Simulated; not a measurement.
Input file for the program:

Input:
```yaml
crystal:
  lattice:
    - [3.1877361636, 0.0, 0.0]
    - [-1.5938680818, 2.7606604982, 0.0]
    - [0.0, 0.0, 14.8612453391]
  atoms:
    - { symbol: W, position: [0.3333333333, 0.6666666667, 0.25] }
    - { symbol: W, position: [0.6666666667, 0.3333333333, 0.75] }
    - { symbol: S, position: [0.3333333333, 0.6666666667, 0.6442816311] }
    - { symbol: S, position: [0.6666666667, 0.3333333333, 0.3557183689] }
    - { symbol: S, position: [0.6666666667, 0.3333333333, 0.1442816311] }
    - { symbol: S, position: [0.3333333333, 0.6666666667, 0.8557183689] }
kpoints:
  mp_grid: { grid: [10, 10, 2] }
  band_path:
    path:
      - [[0.0, 0.0, 0.0], [0.5, 0.0, 0.0], [0.3333333333, 0.3333333333, 0.0], [0.0, 0.0, 0.0], [0.0, 0.0, 0.5], [0.5, 0.0, 0.5], [0.3333333333, 0.3333333333, 0.5], [0.0, 0.0, 0.5]]  # Γ-M-K-Γ-A-L-H-A
      - [[0.5, 0.0, 0.5], [0.5, 0.0, 0.0]]  # L-M
      - [[0.3333333333, 0.3333333333, 0.5], [0.3333333333, 0.3333333333, 0.0]]  # H-K
      - [VBM, CBM]
    npoints: 12
basis: { xc_grid: 2 }
hamiltonian:
  xc: pbe
  pseudopotentials: { kind: paw }
scf:
  n_extra_bands: 12
  convergence: { dr2_threshold: 0.0000000001 }
  occupations: { method: fixed }
checkpoint: { write: static.run }
output:
  forces: true
  stress: true
  eigenvalues: true
  cutoff_correction: 700 eV
  dos:
    e_range: [-15.0, 12.0]
    de: 0.05
    nscf_kmesh: { grid: [15, 15, 3] }
    projected: { site_lists: { cell: [S, W] } }
```

Output (shortened):

```
Pseudopotential: W, paw, valence charge 14
Pseudopotential: S, paw, valence charge 6
Functional definition: PBE
Crystal: 6 atoms, lattice volume = 130.783 Å³
Basis set: ecut = 420 eV, 2593 PW (Γ), exchange–correlation on 48×48×200 points (8 copies of the dense FFT grid, shifted against one another)
Bands: 38, of which v1, the nominal top of the filled ones, is band 26 counted from 1 (25 counted from 0)
Symmetry: 24 space group operations
Space group: P63/mmc (ITA 194), of the structure as read, at distance tolerance 5.1e-5 Å
k-points: 28 of 200
SCF iter   1: F=—  HF=-24382.877877 eV  |F-HF|=—  |Δ(HF+E_count)|=         —  Δρ=5.26e-3  dr2=4.96e-2  ethr=1.77e-3  ⟨swp⟩=5.1  Hψ=4238  notcnv=0  defer=232
preconditioner: auto → Resta (q_TF=auto, 2.340 Å⁻¹)
SCF iter   2: F=—  HF=-24382.878834 eV  |F-HF|=—  |Δ(HF+E_count)|=   9.57e-4  Δρ=2.71e-3  dr2=4.82e-3  ethr=9.53e-5  ⟨swp⟩=2.1  Hψ=1559  notcnv=0  defer=276
SCF iter   3: F=—  HF=-24382.881712 eV  |F-HF|=—  |Δ(HF+E_count)|=   2.88e-3  Δρ=1.40e-3  dr2=1.47e-3  ethr=9.27e-6  ⟨swp⟩=2.2  Hψ=1360  notcnv=0  defer=276
SCF iter   4: F=—  HF=-24382.883207 eV  |F-HF|=—  |Δ(HF+E_count)|=   1.50e-3  Δρ=1.63e-4  dr2=5.13e-5  ethr=2.83e-6  ⟨swp⟩=2.0  Hψ=1415  notcnv=0  defer=276
SCF iter   5: F=—  HF=-24382.883142 eV  |F-HF|=—  |Δ(HF+E_count)|=   6.54e-5  Δρ=5.44e-5  dr2=1.37e-5  ethr=9.87e-8  ⟨swp⟩=2.0  Hψ=1443  notcnv=0  defer=206
SCF iter   6: F=—  HF=-24382.883138 eV  |F-HF|=—  |Δ(HF+E_count)|=   3.75e-6  Δρ=2.41e-5  dr2=1.74e-6  ethr=2.64e-8  ⟨swp⟩=2.0  Hψ=1209  notcnv=0  defer=152
SCF iter   7: F=—  HF=-24382.883141 eV  |F-HF|=—  |Δ(HF+E_count)|=   2.69e-6  Δρ=5.55e-6  dr2=6.78e-8  ethr=3.35e-9  ⟨swp⟩=2.0  Hψ=1336  notcnv=0  defer=140
SCF iter   8: F=—  HF=-24382.883141 eV  |F-HF|=—  |Δ(HF+E_count)|=   2.86e-8  Δρ=9.61e-7  dr2=2.69e-9  ethr=1.30e-10  ⟨swp⟩=2.0  Hψ=1409  notcnv=0  defer=140
SCF iter   9: F=-24382.883141 eV  HF=-24382.883141 eV  |F-HF|=5.46e-11  |Δ(HF+E_count)|=   2.00e-9  Δρ=2.11e-7  dr2=5.31e-11  ethr=1.00e-12  ⟨swp⟩=12.9  Hψ=7113  notcnv=0
SCF 1 converged in 9 iterations: F = -24382.883141 eV  dr2 = 5.31e-11
NSCF: frozen V_eff on 28 k-points
NSCF: frozen V_eff on 28 k-points
NSCF: frozen V_eff on 28 k-points
NSCF: frozen V_eff on 5 k-points
NSCF: frozen V_eff on 13 k-points
NSCF: frozen V_eff on 9 k-points
NSCF: frozen V_eff on 9 k-points
NSCF: frozen V_eff on 13 k-points
NSCF: frozen V_eff on 2 k-points
NSCF: frozen V_eff on 10 k-points
NSCF: frozen V_eff on 6 k-points
NSCF: frozen V_eff on 10 k-points
NSCF: frozen V_eff on 124 k-points
NSCF: frozen V_eff on 54 k-points
SCF converged after 9 iterations
Free energy (F): -24382.883141 eV
Harris-Foulkes:  -24382.883141 eV  (|F-HF|=5.46e-11)
Internal energy: -24382.883141 eV  (E = F + TS)
E sigma→0 (E₀):  -24382.883141 eV
Estimated correction to a cutoff of 700 eV: -0.004049 eV
Fermi energy:    8.149311 eV
--- Per-component energies (eV) ---
  E_band       = -532.995737
  E_kinetic    = 1329.986602
  E_local      = -5411.055680  (includes V_loc(G=0)·N_el)
  E_nonlocal   = 114.493313
  E_hartree    = 2266.129978
  E_xc         = -923.280520
  E_vxc        = -828.639578  (∫ρ·V_xc dr)
  E_paw        = -19526.112582  (= ΣΔE_a)
  E_vpaw       = -270.040217  (= ΣTr[D̂ρ^β])
  E_aug_tail   = -0.000120  (compensation charges beyond the density's cutoff)
  E_ewald      = -2233.044130
  E_smearing   =  0.000000  (= −TS)
  E_closure    = 0.000000  (closes the sum)
  Σ components = -24382.883141   (vs F -24382.883141, Δ=0.00e0)
  [band-id]    e_kinetic+e_local+e_nonlocal+2·e_hartree+e_vxc+e_vpaw+e_augmentation_tail = -532.995725   (vs E_band -532.995737, Δ=1.17e-5)
--- Forces (eV/Å), atoms counted from 1 ---
  atom   1  W      0.00000000     0.00000000     0.00000000
  atom   2  W      0.00000000     0.00000000     0.00000000
  atom   3  S      0.00000000     0.00000000     0.00051880
  atom   4  S      0.00000000     0.00000000    -0.00051880
  atom   5  S      0.00000000     0.00000000     0.00051880
  atom   6  S      0.00000000     0.00000000    -0.00051880
  max |Σ_I F_I| component: 8.10e-18 eV/Å
--- Stress (GPa, compression-positive) ---
       -0.000048       0.000000       0.000000
        0.000000      -0.000048       0.000000
        0.000000       0.000000       0.000088
  P = ⅓ Tr σ =  0.0000 GPa ( 0.000 kbar)
--- Band table (eV; the first three rows and the last of 28) ---
  k-point 0: bands = ["-65.9957", "-65.9957", "-30.2676", "-30.2676", "-30.1198", "-30.1198", "-30.1198", "-30.1198", "-6.7638", "-6.7480", "-5.1499", "-5.1158", "1.5791", "1.7369", "5.1285", "5.1285", "5.1291", "5.1291", "5.5976", "6.1642", "6.3518", …
  k-point 1: bands = ["-65.9957", "-65.9957", "-30.2675", "-30.2675", "-30.1198", "-30.1198", "-30.1198", "-30.1198", "-6.7560", "-6.7560", "-5.1328", "-5.1328", "1.6557", "1.6557", "5.1288", "5.1288", "5.1288", "5.1288", "5.8558", "5.8558", "6.3530", …
  k-point 2: bands = ["-65.9942", "-65.9942", "-30.2618", "-30.2618", "-30.1517", "-30.1517", "-30.1272", "-30.1272", "-6.6017", "-6.5859", "-5.0894", "-5.0570", "1.7731", "1.9309", "4.7144", "4.7160", "5.1931", "5.2867", "5.2878", "5.4815", "6.1028", …
  k-point 27: bands = ["-65.9776", "-65.9776", "-30.3781", "-30.3781", "-30.3089", "-30.3089", "-30.2008", "-30.2008", "-4.3999", "-4.3999", "-4.2552", "-4.2552", "2.3262", "2.3262", "2.4830", "2.4830", "3.7118", "3.7118", "4.1552", "4.1552", "4.6722", …
```

Cost: very roughly 50 core-seconds on shared cores.

Space group P6_3/mmc. The PBE relaxation kept the symmetry of its start. The run is not spin-polarised. The volume lies over 15 % above that of the usual cell of this phase: another minimum, or an error of the functional. A crystal of weakly bound layers computed without a dispersion correction: the cell and the soft elastic constants depend strongly on that. Scalar-relativistic: spin–orbit coupling is off unless named, which matters more the heavier the elements.

Potentials: the later of the program's two PAW sets.

The program is a plane-wave DFT code.
